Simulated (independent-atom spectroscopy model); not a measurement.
# Ion backscattering of Li₂MnCl₄

Material: Li₂MnCl₄, density 2.462 g/cm³ (from a DFT-relaxed cell). Simulated ion backscattering from a thin film (Rutherford cross sections with L'Ecuyer screening, mean atomic weights, no energy loss or resonances); ideal resolution, and atoms about as light as the ion give no peak.

Conditions: 2.3 MeV ⁴He ions, scattering angle 165°.

```tsv
energy (keV)	assignment	relative intensity	kinematic factor	cross section (b/sr)
172	Li	0.73	0.0750	0.00416
1473	Cl	100.0	0.6403	0.285
1726	Mn	54.8	0.7505	0.625
```
